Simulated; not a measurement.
P₂Ru:
```
P2Ru
1.0
    5.14026     0.00000     0.00000
    0.00000     5.92164     0.00000
    0.00000     0.00000     2.90005
P Ru
4 2
Direct
  0.33764   0.87254   0.50000
  0.66236   0.12746   0.50000
  0.83764   0.62746   0.00000
  0.16236   0.37254   0.00000
  0.50000   0.50000   0.50000
  0.00000   0.00000   0.00000
```

Relaxed with PBE. Special points in fractions of this cell's reciprocal vectors: Γ (0.000, 0.000, 0.000); X (0.500, 0.000, 0.000); S (0.500, 0.500, 0.000); Y (0.000, 0.500, 0.000); Z (0.000, 0.000, 0.500); U (0.500, 0.000, 0.500); R (0.500, 0.500, 0.500); T (0.000, 0.500, 0.500).

Q: List the band energies nearest the valence-band maximum at these points for PBE in a plane-wave PAW code.

A: In eV from the valence-band maximum; about four levels below and three above (degenerate sets whole), none deeper than 8.9 eV; points with the same levels are listed once.

| k | below | above |
|---|---|---|
| Γ | -1.14 -0.75 -0.54 -0.28 | 1.49 3.00 3.41 |
| X | -0.99 -0.99 -0.53 -0.53 | 3.78 3.78 3.85 3.85 |
| S | -0.46 -0.46 -0.41 -0.41 | 2.64 2.64 3.99 3.99 |
| Y | -0.63 -0.63 -0.56 -0.56 | 2.68 2.68 3.09 3.09 |
| Z | -1.02 -1.02 -0.86 -0.86 | 1.19 1.19 3.00 3.00 |
| U | -1.97 -1.97 -1.17 -1.17 | 1.98 1.98 3.29 3.29 |
| R | -1.47 -1.47 -0.28 -0.28 | 1.52 1.52 2.75 2.75 |
| T | -1.86 -1.86 -0.02 -0.02 | 1.35 1.35 1.90 1.90 |

Space group Pnnm. The first step of the workflow began from a Materials Project structure, measured or hypothetical; the Crystallography Open Database files this formula in space group No. 58, but the cells were not matched. Whether it is the stable phase at ambient conditions was not checked. The PBE relaxation kept the symmetry of its start; whether a distortion lowers the energy is not shown. No spin polarisation was allowed. Scalar-relativistic: spin–orbit coupling is off unless named, which matters more the heavier the elements.

Potentials: the later of the program's two PAW sets.
